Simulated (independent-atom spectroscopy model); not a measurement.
**Electron backscattering and penetration of SnSO₄**

Material: SnSO₄, density 3.942 g/cm³ (from a DFT-relaxed cell). Monte Carlo simulation with 6000 electron tracks, free-atom Dirac elastic cross sections and the Joy-Luo stopping power; no straggling, secondaries or channelling.

Beam tilt 70° from the normal.

```
beam (keV)  backscatter coefficient  mean exit energy / beam energy  depth holding 99 % of tracks (nm)  median deposition depth (nm)  radius holding 90 % of exits (nm)
         5                     0.55                            0.78                                200                            45                                140
         7                     0.56                            0.79                                340                            81                                230
        30                     0.58                            0.82                               4000                          1000                               2400
```

Run: 0.93 s of CPU time on 1 thread of Intel(R) Xeon(R) Processor @ 2.60GHz (shared host), peak memory 0.87 GiB.
